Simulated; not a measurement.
WO3:
```cif
data_O9W3
_chemical_formula_sum 'W3 O9'
_space_group_name_H-M_alt 'P6/mmm'
_space_group_IT_number 191
_space_group_name_Hall '-P 6 2'
_cell_length_a 7.34658
_cell_length_b 7.34658
_cell_length_c 3.77654
_cell_angle_alpha 90.000
_cell_angle_beta 90.000
_cell_angle_gamma 120.000
loop_
_atom_site_label
_atom_site_type_symbol
_atom_site_symmetry_multiplicity
_atom_site_Wyckoff_symbol
_atom_site_fract_x
_atom_site_fract_y
_atom_site_fract_z
_atom_site_occupancy
W1 W 3 f 0.00000 0.50000 0.00000 1
O1 O 6 l 0.21475 0.42950 0.00000 1
O2 O 3 g 0.50000 0.50000 0.50000 1
```

This is the LDA-relaxed structure.

Q: All from LDA in a plane-wave PAW code, unless another level is named. Estimate the Born charges (a third of the trace).

A: W +12.14, O -4.31 to -3.91 e.

Q: What about the electronic dielectric constant ε∞ (DFPT)?

A: 7.32 (xx = yy), 8.43 (zz).

The first step of the workflow began from a Materials Project structure, measured or hypothetical; the Crystallography Open Database files this formula in space group No. 191, but the cells were not matched. Whether it is the stable phase at ambient conditions was not checked. Symmetry was held in the LDA relaxation. At this level the phase is dynamically unstable (imaginary phonons). The run is not spin-polarised. No Hubbard U is applied. Scalar-relativistic: spin–orbit coupling is off unless named, which matters more the heavier the elements.

Potentials: the later of the program's two PAW sets.
